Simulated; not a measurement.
A run. Input:

Input:
```yaml
crystal:
  lattice:
    - [4.2054825318, 0.0, 0.0]
    - [-2.1027412659, 3.6420547077, 0.0]
    - [0.0, 0.0, 8.6233380326]
  atoms:
    - { symbol: Zn, position: [0.3333333333, 0.6666666667, 0.25], spin: 0.0 }
    - { symbol: Zn, position: [0.6666666667, 0.3333333333, 0.75], spin: 0.0 }
    - { symbol: Si, position: [0.3333333333, 0.6666666667, 0.75], spin: -0.16 }
    - { symbol: Si, position: [0.6666666667, 0.3333333333, 0.25], spin: -0.16 }
    - { symbol: Eu, position: [0.0, 0.0, 0.0], spin: 7.14 }
    - { symbol: Eu, position: [0.0, 0.0, 0.5], spin: 7.14 }
kpoints:
  mp_grid: { grid: [11, 11, 5] }
hamiltonian:
  xc: r2scan
  pseudopotentials: { kind: paw }
magnetization: { spin_polarized: true }
scf:
  occupations: { method: gaussian, width: 0.05 }
checkpoint: { read: metal.run }
output: { bader: true, populations: true }
```

Output (shortened):

```
Eu: projections on atomic orbitals take those of the free atom [Kr 4d10] 4f7 5s2 5p6 5d0 6s2, of charge +0.00 (hamiltonian.pseudopotentials.projection_atoms) …
Pseudopotential: Zn, paw, valence charge 12
Pseudopotential: Si, paw, valence charge 4
Pseudopotential: Eu, paw, valence charge 17
Functional definition: r2SCAN
Crystal: 6 atoms, lattice volume = 132.080 Å³
Basis set: ecut = 500 eV, 3385 PW (Γ), exchange–correlation on 128×128×256 points (64 copies of the dense FFT grid, shifted against one another)
Bands: 49, of which v1, the nominal top of the filled ones, is band 33 counted from 1 (32 counted from 0)
Symmetry: 24 space group operations
Space group: P63/mmc (ITA 194), of the structure as read, at distance tolerance 5.1e-5 Å
k-points: 48 of 605
Stability of the state it starts from, as read at its close in the collinear treatment (another_mixer)
Starting moments: Σ|m| = 14.6 μB on 4 of 6 sites; this step starts from the density that it was given
iter 1 solved again at ethr=2.36e-6 eV; its pass at ethr=3.10e-3 eV (dr2=1.56e-3 eV) is discarded
SCF iter   1: F=—  HF=-25493.403580 eV  |F-HF|=—  |Δ(HF+E_count)|=         —  Δρ=1.80e-6 (↑1.80e-6 ↓1.31e-6)  dr2=2.77e-9  dr2_τ=5.98e-10  dr2_m=2.31e-9  M=14.074 μB ∫|m|=14.510 μB  β_m=1.20  ethr=2.36e-6  ⟨swp⟩=3.3  Hψ=32858  notcnv=0
preconditioner: auto → Kerker (q_TF=auto, 2.430 Å⁻¹)
spin=Collinear: Kerker preconditioning applied to the charge; magnetization (m = ρ↑ − ρ↓) channel mixes plain (no charge-response kernel on spin).
SCF iter   2: F=—  HF=-25493.403581 eV  |F-HF|=—  |Δ(HF+E_count)|=   5.41e-7  Δρ=2.28e-6 (↑2.28e-6 ↓1.34e-6)  dr2=1.30e-9  dr2_τ=2.90e-10  dr2_m=3.93e-9  M=14.074 μB ∫|m|=14.510 μB  β_m=1.20  ethr=4.20e-12  ⟨swp⟩=9.5  Hψ=24498  notcnv=0  κ⁻¹=1.0e0(r=1)
SCF iter   3: F=-25493.403581 eV  HF=-25493.403581 eV  |F-HF|=4.66e-10  |Δ(HF+E_count)|=   2.33e-9  Δρ=6.14e-7 (↑6.14e-7 ↓5.03e-7)  dr2=8.07e-11  dr2_τ=1.49e-10  dr2_m=3.48e-10  M=14.074 μB ∫|m|=14.510 μB  ethr=1.96e-12  ⟨swp⟩=1.0  Hψ=12864  notcnv=0
SCF 1 converged in 3 iterations: F = -25493.403581 eV  dr2 = 8.07e-11
Stability not checked (another_mixer)
SCF converged after 3 iterations
Magnetization: 14.0737 μB (40.0369 up, 25.9631 down)
Absolute magnetization: 14.5128 μB (∫|ρ↑−ρ↓|, with the PAW one-centre terms)
Spin contamination: 0.1063 ħ² per cell (⟨S²⟩ above its minimum at these occupations)
Per-site moments (μB) at R_I (Å): [(0.013948235730281387, 1.0015650446189437), (0.013948235730281647, 1.0015650446189437), (-0.06586694297154568, 1.0015650446189437), (-0.0658669429715454, 1.0015650446189437), (6.797874236074603, 1.3393858824539147), …
Free energy (F): -25493.403581 eV
Harris-Foulkes:  -25493.403581 eV  (|F-HF|=4.66e-10)
Internal energy: -25493.397753 eV  (E = F + TS)
E sigma→0 (E₀):  -25493.400667 eV
Entropy (-TS):   -0.005828 eV (-0.971 meV/atom)
Fermi energy:    10.125419 eV
--- Per-component energies (eV) ---
  E_band       = 57.183972
  E_kinetic    = 1051.006181
  E_local      = -7552.763302  (includes V_loc(G=0)·N_el)
  E_nonlocal   = 2203.554833
  E_hartree    = 3109.982587
  E_xc         = -699.202970
  E_vxc        = -666.872684  (∫ρ·V_xc dr)
  E_paw        = -17533.416246  (= ΣΔE_a)
  E_vpaw       = -1234.424712  (= ΣTr[D̂ρ^β])
  E_aug_tail   = -0.000098  (compensation charges beyond the density's cutoff)
  E_vtau       = 36.718139  (kinetic-family band-sum trace: ∫τ·v_τ [+ j·A + Jᵃ·Aᵃ] dr)
  E_ewald      = -6072.602122
  E_core_change = 0.043384  (= ΣΔE_core)
  E_smearing   = -0.005828  (= −TS)
  E_closure    =  0.000000  (closes the sum)
  Σ components = -25493.403581   (vs F -25493.403581, Δ=0.00e0)
  [band-id]    e_kinetic+e_local+e_nonlocal+2·e_hartree+e_vxc+e_vpaw+e_augmentation_tail+e_vtau = 57.183531   (vs E_band 57.183972, Δ=-4.41e-4)
--- Band table (eV; the first three rows and the last of 96) ---
  k-point 0 ↑: bands = ["-32.3747", "-32.3715", "-10.6421", "-10.5070", "-10.4404", "-10.4404", "-10.4296", "-10.4296", "0.2232", "1.0538", "2.4462", "2.4462", "2.4779", "2.4779", "2.6365", "2.6365", "2.6658", "2.6729", "2.6729", "2.9474", "5.8186", "9.1116", …
  k-point 1 ↑: bands = ["-32.3744", "-32.3718", "-10.6295", "-10.5202", "-10.4394", "-10.4394", "-10.4306", "-10.4306", "0.2941", "0.9654", "2.4492", "2.4492", "2.4749", "2.4749", "2.6399", "2.6399", "2.6694", "2.6694", "2.6777", "2.8916", "6.0868", "8.6302", …
  k-point 2 ↑: bands = ["-32.3736", "-32.3726", "-10.5962", "-10.5545", "-10.4367", "-10.4367", "-10.4333", "-10.4333", "0.4873", "0.7432", "2.4572", "2.4572", "2.4670", "2.4670", "2.6490", "2.6490", "2.6602", "2.6602", "2.7171", "2.7913", "6.7759", "7.6913", …
  k-point 47 ↓: bands = ["-28.7270", "-28.7256", "-7.9996", "-7.9869", "-7.9456", "-7.9380", "-7.9345", "-7.8894", "1.7437", "1.7630", "2.5769", "2.5791", "2.6009", "2.6036", "2.6267", "2.6268", "2.6565", "2.6685", "3.6823", "3.7071", "5.0292", "5.0528", …
--- Löwdin populations: 6 sites ---
  site symbol       q [e]    m [muB]
     0     Zn     10.6895     0.0015
     1     Zn     10.6895     0.0015
     2     Si      4.9565    -0.1588
     3     Si      4.9565    -0.1588
     4     Eu     17.1034     7.1417
     5     Eu     17.1034     7.1417
  spilling = 0.007593 (of n_electrons = 66.000000)
--- Bader charges: 6 sites ---
  site symbol  charge [e]  shift [e]    m [muB]
     0     Zn     -0.2731     0.0064     0.1548
     1     Zn     -0.2731     0.0064     0.1548
     2     Si     -1.0769     0.0064    -0.0094
     3     Si     -1.0769     0.0064    -0.0094
     4     Eu      1.3500     0.0000     6.8915
     5     Eu      1.3500     0.0000     6.8915
  shift: an alarm, by how much a part of what the PAW files miss would move the charge. Where it is large, compare
  with a run on PAW files of another source; a small one proves nothing
  estimated error of the sums over rays = 8.7e-4 e
```

Cost: about 2.9 core-minutes (a rough figure) on shared cores.

Space group P6_3/mmc. The workflow started from an entry of the Crystallography Open Database (COD). Its standing as an ambient phase is unchecked. Symmetry was held in the r²SCAN relaxation; whether a distortion lowers the energy is not shown. The final state is ferromagnetic, not a proven ground state. Caveat: open 4f shells can settle in a state that is not the lowest. Other orbital occupations within this spin state were not tried. No Hubbard U is applied. Scalar-relativistic: spin–orbit coupling is off unless named, which matters more the heavier the elements.

Potentials: the later of the program's two PAW sets.

The program is a plane-wave DFT code.
